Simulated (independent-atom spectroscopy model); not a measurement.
## Ba₂CaCu₂HgO₆: ion backscattering

Material: Ba₂CaCu₂HgO₆, density 6.159 g/cm³ (from a DFT-relaxed cell). Simulated ion backscattering from a thin film (Rutherford cross sections with L'Ecuyer screening, mean atomic weights, no energy loss or resonances); ideal resolution, and atoms about as light as the ion give no peak.

Conditions: 2.3 MeV ⁴He ions, scattering angle 170°.

```tsv
energy (keV)	assignment	relative intensity	kinematic factor	cross section (b/sr)
834	O	5.4	0.3625	0.0560
1545	Ca	6.2	0.6718	0.389
1791	Cu	26.4	0.7785	0.827
2049	Ba	98.5	0.8907	3.09
2125	Hg	100.0	0.9238	6.27
```

Q: How do the shares of the listed intensity compare with the atomic fractions?

A: Hg: 42.3 % of the intensity, 8.3 % of the atoms; Ba: 41.6 % of the intensity, 16.7 % of the atoms; Cu: 11.2 % of the intensity, 16.7 % of the atoms; Ca: 2.6 % of the intensity, 8.3 % of the atoms; O: 2.3 % of the intensity, 50.0 % of the atoms. The Rutherford cross section grows roughly as Z².
